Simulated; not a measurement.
Simulated. Plane-wave DFT: natural occupations of the f shells on orthogonalised atomic orbitals at the end of the run, rising, by spin; atoms or cell relaxed as the task says.

```
cell
1.0
     7.1587    0.0000    0.0000
    -3.5793    6.1996    0.0000
     0.0000    0.0000    4.2906
Gd Ge Li
3 3 3
Direct
  0.0000 0.5777 0.0000
  0.5777 0.0000 0.0000
  0.4223 0.4223 0.0000
  0.3333 0.6667 0.5000
  0.6667 0.3333 0.5000
  0.0000 0.0000 0.0000
  0.2326 0.0000 0.5000
  0.7674 0.7674 0.5000
  0.0000 0.2326 0.5000
```

Starting moments (μB): Gd number 1 7, Gd number 2 7, Gd number 3 7; others 0.

| quantity | value |
| --- | --- |
| cell charge | 0 e |
| spin | collinear |
| scf start | atoms |
| lower state search | off |
| functional | PBEsol |
| wave cutoff | 420 eV |
| k mesh | 3, 3, 4 |
| k shift | 0, 0, 0 mesh steps |
| gaussian smearing | 0.1 eV |
| task | single point |

**Question.** How are the f shells occupied at the end?

**Answer.** 

```json
{"shell atom": "1", "shell element": "Gd", "shell spin": "up", "shell occupation 1 (e)": "1", "shell occupation 2 (e)": "1", "shell occupation 3 (e)": "1", "shell occupation 4 (e)": "1", "shell occupation 5 (e)": "1", "shell occupation 6 (e)": "1", "shell occupation 7 (e)": "1"}
{"shell atom": "1", "shell element": "Gd", "shell spin": "down", "shell occupation 1 (e)": "0", "shell occupation 2 (e)": "0.01", "shell occupation 3 (e)": "0.02", "shell occupation 4 (e)": "0.02", "shell occupation 5 (e)": "0.02", "shell occupation 6 (e)": "0.03", "shell occupation 7 (e)": "0.03"}
{"shell atom": "2", "shell element": "Gd", "shell spin": "up", "shell occupation 1 (e)": "1", "shell occupation 2 (e)": "1", "shell occupation 3 (e)": "1", "shell occupation 4 (e)": "1", "shell occupation 5 (e)": "1", "shell occupation 6 (e)": "1", "shell occupation 7 (e)": "1"}
{"shell atom": "2", "shell element": "Gd", "shell spin": "down", "shell occupation 1 (e)": "0", "shell occupation 2 (e)": "0.01", "shell occupation 3 (e)": "0.02", "shell occupation 4 (e)": "0.02", "shell occupation 5 (e)": "0.02", "shell occupation 6 (e)": "0.03", "shell occupation 7 (e)": "0.03"}
{"shell atom": "3", "shell element": "Gd", "shell spin": "up", "shell occupation 1 (e)": "1", "shell occupation 2 (e)": "1", "shell occupation 3 (e)": "1", "shell occupation 4 (e)": "1", "shell occupation 5 (e)": "1", "shell occupation 6 (e)": "1", "shell occupation 7 (e)": "1"}
{"shell atom": "3", "shell element": "Gd", "shell spin": "down", "shell occupation 1 (e)": "0", "shell occupation 2 (e)": "0.01", "shell occupation 3 (e)": "0.02", "shell occupation 4 (e)": "0.02", "shell occupation 5 (e)": "0.02", "shell occupation 6 (e)": "0.03", "shell occupation 7 (e)": "0.03"}
```

Caveats: Gd without a U keeps its half-filled shell, but its 4f levels lie too near the Fermi level; coarse k mesh; occupations loosely converged; open f or d shells may hold a state above the lowest.

The PBEsol single point behind this (9 atoms in its input) needed 6.4 s of wall time on 8 threads of Arm Neoverse V2, with a peak memory of 0.94 GiB. The command was `dft run input.yaml --threads 8 --pin off --max-ram 14336MiB --backend cpu --events-out ev --progress --plain --runs-dir out`. The host was shared, and the program was a development build.
